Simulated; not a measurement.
WSe2:
Space group P-3m1 (No. 164); a = b = 3.296 Å, c = 7.377 Å, α = β = 90.00°, γ = 120.00°

```
atom  site  symmetry       x       y       z
----  ----  --------  ------  ------  ------
W       1a      -3m.  0.0000  0.0000  0.0000
Se      2d       3m.  0.3333  0.6667  0.2333
```

Relaxed at zero pressure with PBE in a plane-wave PAW code.

Q: The volume is raised by 9 % and shape and atoms relax at that volume. What pressure results, and how do the axes share the change?

A: -0.1 GPa; a 0.0 %, b 0.0 %, c 9.0 %; the energy rises by 1 meV/atom.

Q: Give the new structure.

A: 
Space group P-3m1 (No. 164); a = 3.2956 Å, b = 3.2956 Å, c = 8.0409 Å, α = 90.00°, β = 90.00°, γ = 120.00°

```csv
atom,site,symmetry,x,y,z
W,1a,-3m.,0.0000,0.0000,0.0000
Se,2d,3m.,0.3333,0.6667,0.2141
```

The phase is kept; no other phase was compared at this pressure.

A made-up cell: these elements were put on the sites of a structure type; the Crystallography Open Database copy checked does not list it. It is not the phase usual at ambient conditions (space group No. 194). The cell was relaxed with PBE under the symmetry of its start; whether a distortion lowers the energy is not shown. The run is not spin-polarised. A crystal of weakly bound layers computed without a dispersion correction: the cell and the soft elastic constants depend strongly on that. Spin–orbit coupling is left out wherever it is not named.

Potentials: the later of the program's two PAW sets.
